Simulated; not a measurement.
Consider the following.

Ti2N:
```cif
data_N2Ti4
_chemical_formula_sum 'Ti4 N2'
_space_group_name_H-M_alt 'P 1'
_space_group_IT_number 1
_cell_length_a 4.90221
_cell_length_b 4.90221
_cell_length_c 3.00341
_cell_angle_alpha 90.000
_cell_angle_beta 90.000
_cell_angle_gamma 90.000
loop_
_space_group_symop_operation_xyz
  'x, y, z'
loop_
_atom_site_label
_atom_site_type_symbol
_atom_site_fract_x
_atom_site_fract_y
_atom_site_fract_z
_atom_site_occupancy
Ti1 Ti 0.79714 0.20286 0.50000 1
Ti2 Ti 0.20286 0.79714 0.50000 1
Ti3 Ti 0.29714 0.29714 0.00000 1
Ti4 Ti 0.70286 0.70286 0.00000 1
N1 N 0.50000 0.50000 0.50000 1
N2 N 0.00000 0.00000 0.00000 1
```

This is the PBEsol-relaxed structure.

**Question.** All from PBEsol (plane waves, PAW), unless another level is named. Estimate the electronic character.

**Answer.** metallic (no gap).

**Question.** Predict the formation energy from the elements (no fitted shifts).

**Answer.** -1.46 eV/atom.

**Question.** Next, the density of states at the Fermi level?

**Answer.** 0.49 states/eV per atom (mean over ±0.08 eV).

Space group P4_2/mnm (anti-rutile). The workflow started from a Materials Project entry (that database holds measured and hypothetical structures alike); the Crystallography Open Database files this formula in space group No. 136, but the cells were not matched. Its standing as an ambient phase is unchecked. Symmetry was held in the PBEsol relaxation; of distortions, only those at the zone centre were tested. No spin polarisation was allowed. The references are the lowest solids computed at this level, not always the standard phases (solids in place of the gases).

Potentials: the later of the program's two PAW sets.
